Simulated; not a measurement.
SrO:
```yaml
crystal:
  lattice:
    - [4.14812, 0.00000, 0.00000]
    - [-2.07406, 3.59237, 0.00000]
    - [0.00000, 0.00000, 31.00000]
  atoms:
    - { symbol: Sr, position: [0.33333, 0.66667, 0.45839] }
    - { symbol: O, position: [0.66667, 0.33333, 0.46238] }
    - { symbol: O, position: [0.33333, 0.66667, 0.53762] }
    - { symbol: Sr, position: [0.66667, 0.33333, 0.54161] }
```
The layer is periodic in x and y and isolated along z.

Relaxed with r²SCAN+D4. Special points in fractions of this cell's reciprocal vectors: Γ (0.000, 0.000, 0.000); M (0.500, 0.000, 0.000); K (0.333, 0.333, 0.000).

**Question.** List the band energies nearest the valence-band maximum at these points for DFT-r²SCAN+D4 with spin–orbit coupling with PAW potentials.

**Answer.** In eV from the valence-band maximum; about four levels below and three above (degenerate sets whole), none deeper than 8.9 eV; … stands for higher levels left out; points with the same levels are listed once.

```csv
k,below,above
Γ,-0.71 -0.71 -0.70 -0.70,2.43 2.43 2.96 2.96
M,-0.38 -0.38 -0.20 -0.20,…
K,-0.38 -0.38 0.00 0.00,…
```

Space group P-3m1. The layer was typed in or built on a layer type; whether it exists free-standing was not checked. The r²SCAN+D4 relaxation kept the symmetry of its start; whether a distortion lowers the energy is not shown.

Potentials: the later of the program's two PAW sets.
